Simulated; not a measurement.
According to the unnamed program at the PBE+D3(BJ) level (PAW), CuCl in the trigonal phase (P3_121; Cu on 3b, Cl on 3a) relaxes to a = 3.881 Å, c = 9.141 Å. Cu has 2 nearest neighbours from 2.16 Å (linear); Cl has 2 nearest neighbours from 2.16 Å (bent). Its formation energy from the elements is -0.24 eV/atom, with no fitted shifts.

The Kohn–Sham gap is 1.83 eV (indirect). The valence maximum lies at H and the conduction minimum at Γ. The electron mass is 0.48, 0.76, 0.76 mₑ (principal values). The hole mass is 1.1, 3.2, 3.2 mₑ (principal values). The magnetic state found is non-magnetic (starting moments vanished).

The start of the workflow was typed in or built on a structure type; neither database checked (COD, Materials Project) lists it. It is not the phase usual at ambient conditions (space group No. 216). Symmetry was held in the PBE+D3(BJ) relaxation; whether a distortion lowers the energy is not shown. The workflow began spin-polarised and lost its moments. The references are the lowest solids computed at this level, not always the standard phases (solids in place of the gases).

Potentials: the later of the program's two PAW sets.
